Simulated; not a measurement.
GaP (zinc blende, space group No. 216) at seven volumes, PBEsol (plane waves, PAW), scaled uniformly. One row is withheld.

```tsv
V (Å³/atom)	P (GPa)	gap on the k-mesh (eV)
18.297	9.87	1.26
18.900	?	?
19.504	2.77	1.40
20.107	0.00	1.46
20.710	-2.35	1.51
21.313	-4.34	1.33
21.916	-6.03	1.11
```

Task: Fit the shown pressures and predict the withheld one.

Result: P = (3/2)B₀(x^(7/2) − x^(5/2))[1 + (3/4)(B′ − 4)(x − 1)] with x = (V₀/V)^(2/3). Least squares on the six rows gives V₀ = 20.107 Å³/atom, B₀ = 84.8 GPa, B′ = 4.45. At V = 18.900, x = 1.0421 and P = 6.03 GPa. The run itself gave 6.03 GPa.

Task: Do the same for the gap.

Result: A parabola in y = ln(V/V₀) gives E_g = 1.48 + (-0.8)y + (-36)y² eV; at y = -0.0619 that is 1.39 eV. The run gave 1.33 eV, so one smooth curve does not hold; the edges may move to other bands or points.

Space group F-43m (zinc blende). Symmetry was held in the PBEsol relaxation. Scalar-relativistic: spin–orbit coupling is off unless named, which matters more the heavier the elements.

Potentials: the later of the program's two PAW sets.
